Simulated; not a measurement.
In3GaSbAs3 in space group Pmm2 (No. 25; Pearson symbol oP8) under volume change, plane-wave PAW PBEsol, shape and atoms relaxed at each volume.

```
V (Å³/atom)  E − E(relaxed) (meV/atom)     P (GPa)
-----------  -------------------------  ----------
25.739                            46.4        6.39
26.587                      (withheld)  (withheld)
27.436                      (withheld)  (withheld)
28.284                             0.0        0.00
29.133                             4.1       -1.49
29.981                            15.4       -2.75
30.830                            32.8       -3.80
```

Question: Some entries are withheld; supply them.

Answer: 
- 26.587, E − E(relaxed) (meV/atom): 19.4
- 26.587, P (GPa): 3.89
- 27.436, E − E(relaxed) (meV/atom): 4.6
- 27.436, P (GPa): 1.78

Question: What does a third-order Birch–Murnaghan fit give for V₀, B₀ and B′?

Answer: V₀ = 28.28 Å³/atom, B₀ = 54.2 GPa, B′ = 4.7.

The start of the workflow was typed in or built on a structure type; neither database checked (COD, Materials Project) lists it. Whether it is the stable phase at ambient conditions was not checked. The PBEsol relaxation kept the symmetry of its start; whether a distortion lowers the energy is not shown. Scalar-relativistic: spin–orbit coupling is off unless named, which matters more the heavier the elements.

Potentials: the earlier of the program's two PAW sets. The files were generated under PBE; for other functionals the program regenerates the frozen cores, and for LDA and PBEsol the local potential too.
